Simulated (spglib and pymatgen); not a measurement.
Film: SrHfO3, Pm-3m (No. 221), a = b = c = 4.1412 Å, α = β = γ = 90.00°.

Substrate: Al2O3, R-3c, hexagonal axes (No. 167), a = b = 4.8050 Å, c = 13.1162 Å, α = β = 90.00°, γ = 120.00°; face (110).

**Question.** Find a small coincidence cell for low-index faces of SrHfO3 on Al2O3 (110), and its misfit.

**Answer.** Several could match; the one computed here: lattice matching after Zur and McGill, cells up to 250 Å², about 3 % in length and 1 % in angle, strain as put on the film; geometry alone, chemistry at the interface ignored.

| film face | film meshes | substrate meshes | area (Å²) | side 1 (Å) | side 2 (Å) | angle (°) | strain 1 (%) | strain 2 (%) |
|---|---|---|---|---|---|---|---|---|
| (001) | 13 | 6 | 218.3 | 9.17 | 23.85 | 86.1 | -0.9 | -1.2 |
| (110) | none | – | – | – | – | – | – | – |
| (111) | 6 | 5 | 181.9 | 11.93 | 15.53 | 79.1 | +1.8 | +0.3 |
| (211) | none | – | – | – | – | – | – | – |

Al2O3: The structure is the DFT-relaxed one (GGA, GGA+U or r2SCAN) of Materials Project entry mp-1143.

Structure: Materials Project mp-4551, relaxed with DFT. Worked out with spglib and pymatgen to 0.01 Å.
